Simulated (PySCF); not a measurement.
# C7H8O (SMILES COc1ccccc1): properties at several levels of theory

```csv
quantity,value,level,conditions
highest occupied level,-7.53 eV,"M06-2X/def2-TZVP, PySCF",[1]
highest occupied level,-5.35 eV,"PBE/def2-TZVP, PySCF",[1]
highest occupied level,-8.53 eV,"ωB97X/def2-TZVP, PySCF",[1]
orbital gap,8.08 eV,"M06-2X/def2-TZVP, PySCF",[1]
orbital gap,4.23 eV,"PBE/def2-TZVP, PySCF",[1]
orbital gap,10.33 eV,"ωB97X/def2-TZVP, PySCF",[1]
```

[1] gas phase, geometry r2SCAN-D4/def2-SVP.

Each value carries the errors of the level beside it; levels differ from row to row.
